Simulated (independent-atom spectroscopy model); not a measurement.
Calculated thin-foil intensities (RBEB ionisation, xraylib yields and rates) for an ideal detector. Only a fixed set of main lines is modelled (Kα, Kβ; from Sc Lℓ, Lη, Lα, Lβ1-4,6,15, Lγ1-3; from Gd Mα and Mβ, which are rough), and Siegbahn partners within 80 eV are merged at their weighted mean. Lines under 0.5 % are left out. Conditions: 80 keV beam, spectrum up to 20 keV.

Q: Every element of the compound shows at least one peak. Which elements are present, and in what ratio?

| energy (keV) | relative intensity |
| --- | --- |
| 1.740 | 54.9 |
| 1.836 | 1.5 |
| 1.979 | 100.0 |
| 2.052 | 38.6 |
| 2.996 | 54.9 |
| 3.147 | 32.0 |
| 8.041 | 2.4 |
| 9.167 | 50.5 |
| 10.510 | 3.1 |
| 10.525 | 0.60 |
| 10.708 | 18.4 |
| 10.868 | 3.7 |
| 10.919 | 9.2 |
| 11.118 | 1.2 |
| 12.513 | 3.5 |
| 12.809 | 2.0 |
| 12.841 | 0.77 |
| 12.924 | 0.99 |
| 12.968 | 17.9 |
| 15.619 | 4.1 |
| 15.641 | 0.81 |
| 16.202 | 6.0 |
| 16.426 | 0.74 |
| 18.980 | 1.3 |

In this model the signal per atom, relative to the largest, is 0.500 for the peak at 1.740, 0.910 for the peak at 1.979, 1.00 for the peak at 2.996.

A: ThSi₂Ir₂. Assignments: 1.740 Si Kα1,2, 1.836 Si Kβ1,3, 1.979 Ir Mα1,2, 2.052 Ir Mβ, 2.996 Th Mα1,2, 3.147 Th Mβ, 8.041 Ir Lℓ, 9.167 Ir Lα1,2, 10.510 Ir Lβ4, 10.525 Ir Lβ6, 10.708 Ir Lβ1, 10.868 Ir Lβ3, 10.919 Ir Lβ2,15, 11.118 Th Lℓ, 12.513 Ir Lγ1, 12.809 Th Lα2, 12.841 Ir Lγ2, 12.924 Ir Lγ3, 12.968 Th Lα1, 15.619 Th Lβ2,15, 15.641 Th Lβ4, 16.202 Th Lβ1, 16.426 Th Lβ3, 18.980 Th Lγ1. Intensity over signal per atom gives Si 54.9/0.500 ≈ 110, Ir 100.0/0.910 ≈ 110, Th 54.9/1.00 ≈ 55, in the ratio 2 : 2 : 1.
